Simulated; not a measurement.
Consider the following.

Starting cell, SbO2 (space group C2/c):

```
SbO2
1.0
    5.97415    -2.41386     0.00000
    5.97415     2.41386     0.00000
   -1.41515     0.00000     5.14582
Sb O
4 8
Direct
  0.27698   0.72302   0.75000
  0.72302   0.27698   0.25000
  0.00000   0.50000   0.00000
  0.50000   0.00000   0.50000
  0.31908   0.49389   0.03168
  0.68092   0.50611   0.96832
  0.50611   0.68092   0.46832
  0.49389   0.31908   0.53168
  0.75340   0.87040   0.83429
  0.24660   0.12960   0.16571
  0.12960   0.24660   0.66571
  0.87040   0.75340   0.33429
```

The atoms are displaced by Q × the pattern below (from a DFPT mode at Γ, largest move 1; Q in Å), at fixed cell.

```json
[
 {"atom": "Sb1", "x": "-0.015", "y": "0.000", "z": "-0.081"},
 {"atom": "Sb2", "x": "0.015", "y": "0.000", "z": "0.081"},
 {"atom": "O5", "x": "0.395", "y": "0.718", "z": "0.573"},
 {"atom": "O6", "x": "-0.395", "y": "-0.718", "z": "-0.573"},
 {"atom": "O7", "x": "0.395", "y": "-0.718", "z": "0.573"},
 {"atom": "O8", "x": "-0.395", "y": "0.718", "z": "-0.573"},
 {"atom": "O9", "x": "0.323", "y": "0.081", "z": "0.108"},
 {"atom": "O10", "x": "-0.323", "y": "-0.081", "z": "-0.108"},
 {"atom": "O11", "x": "0.323", "y": "-0.081", "z": "0.108"},
 {"atom": "O12", "x": "-0.323", "y": "0.081", "z": "-0.108"}
]
```

Atoms not listed stay in place.

Level of theory: LDA (plane waves to 420 eV, PAW, scalar-relativistic). k mesh 6×6×5 (Γ-centred), Fermi-Dirac smearing 0.05 eV. E stands for the smeared free energy. SbO2 was relaxed with its symmetry unable to fall. Spin-orbit coupling is left out, though Sb is heavy. This is one of several known forms of SbO2; the measured ambient cells at hand have space group No. 33. ΔE is measured from the undisplaced structure.

The scan covers Q from -0.180 to 0.180 Å in 13 points.

### Question
Is the energy the same for equal positive and negative displacements?

### Answer
Even: the same for both signs.

### Question
Which space group does the distorted structure have?

### Answer
P-1 (No. 2), lowered from C2/c.

### Question
What is the energy change at Q = 0.180 Å?

### Answer
240.0 meV/cell.

### Question
What harmonic wavenumber does the curvature at Q = 0 give?

### Answer
233 cm⁻¹.

(A displaced cell: forces are minus the slopes of the energy, force constants its curvatures, and phonons follow from these.)
